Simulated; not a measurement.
MgSe (rock salt), relaxed and computed with several functionals (plane waves, PAW).

```json
[
 {"functional": "LDA", "a (Å)": "5.392", "gap (eV)": "1.72", "ΔH_f (eV/atom)": "-1.29", "B₀ by P(V) fit (GPa)": "69.1", "electron conductivity mass (mₑ)": "0.28"},
 {"functional": "r²SCAN", "a (Å)": "5.472", "gap (eV)": "2.48", "ΔH_f (eV/atom)": "-1.46", "B₀ by P(V) fit (GPa)": "66.2", "electron conductivity mass (mₑ)": "0.30"},
 {"functional": "PBE", "a (Å)": "5.508", "gap (eV)": "1.77", "ΔH_f (eV/atom)": "-1.24", "B₀ by P(V) fit (GPa)": "60.6", "electron conductivity mass (mₑ)": "0.28"}
]
```

All cells were relaxed under the symmetry of their starts (and spin orders); stability against distortions was not tested throughout. Spin–orbit coupling is left out wherever it is not named.

Potentials: the later of the program's two PAW sets.

The program is a plane-wave DFT code.

Formation energies count from the lowest solids of the elements computed at the same level, not from gases.
